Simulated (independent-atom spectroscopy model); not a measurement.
**X-ray reflectivity of Zr / TaN / InSb / MgO**

Simulated: specular X-ray reflectivity by Parratt recursion with Névot-Croce roughness and Henke factors; no beam divergence or background; θ is the grazing angle of incidence, not 2θ. Photon energy 6930.3 eV; layers from the top.

| layer | density (g/cm³) | thickness (nm) | roughness of its top (nm) |
| --- | --- | --- | --- |
| Zr | 6.15 | 12.3 | 0.4 |
| TaN | 13.88 | 9.94 | 0.79 |
| InSb | 5.58 | 3.78 | 0.11 |
| MgO | 3.58 | substrate | 0.68 |

(θ (°), log₁₀ R): (0.090, -0.02), (0.130, -0.02), (0.170, -0.03), (0.210, -0.04), (0.250, -0.05), (0.290, -0.07), (0.330, -0.09), (0.370, -0.13), (0.410, -0.21), (0.450, -0.45), (0.490, -0.91), (0.530, -0.57), (0.570, -0.52), (0.610, -0.74), (0.650, -1.33), (0.690, -3.04), (0.730, -2.54), (0.770, -2.69), (0.810, -3.63), (0.850, -2.23), (0.890, -1.86), (0.930, -1.80), (0.970, -1.97), (1.010, -2.42), (1.050, -3.51), (1.090, -3.24), (1.130, -2.80), (1.170, -2.92), (1.210, -3.70), (1.250, -3.72), (1.290, -2.86), (1.330, -2.61), (1.370, -2.65), (1.410, -2.94), (1.450, -3.60), (1.490, -3.76), (1.530, -3.27), (1.570, -3.17), (1.610, -3.41), (1.650, -4.24)

The reflectivity stays below one half from 0.45° on. Away from its ends the grid shows 6 minima deeper than 0.02 in log₁₀ R, and log₁₀ R is -4.2 at 1.65°.
